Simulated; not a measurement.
Consider the following.

Bi2CoTe3:
```xyz
6
Lattice="3.8552 0.0000 0.0000 -1.9276 3.3387 0.0000 0.0000 0.0000 12.2597" Properties=species:S:1:pos:R:3 pbc="T T T"
Te     0.0000     2.2258     7.4114
Bi     1.9276     1.1129    10.0564
Te     0.0000     0.0000     0.0000
Bi     0.0000     2.2258     2.2033
Te     1.9276     1.1129     4.8482
Co     0.0000     0.0000     6.1298
```

This is the PBE+D3(BJ)-relaxed structure.

**Question.** All from the unnamed program at the PBE+D3(BJ) level (PAW), unless another level is named. Give the electronic character.

**Answer.** metallic (no gap).

**Question.** What about the formation energy from the elements (no fitted shifts)?

**Answer.** -0.048 eV/atom.

**Question.** Next, the density of states at the Fermi level?

**Answer.** 0.80 states/eV per atom (mean over ±0.08 eV).

**Question.** And the gap with spin–orbit coupling?

**Answer.** none (metallic).

Space group P-3m1. A made-up cell: these elements were put on the sites of a structure type; neither database checked (COD, Materials Project) lists it. Whether it is the stable phase at ambient conditions was not checked. The cell was relaxed with PBE+D3(BJ) under the symmetry of its start; of distortions, only those at the zone centre were tested. The workflow began spin-polarised and lost its moments. The references are the lowest solids computed at this level, not always the standard phases. Scalar-relativistic: spin–orbit coupling is off unless named, which matters more the heavier the elements.

Potentials: the later of the program's two PAW sets.
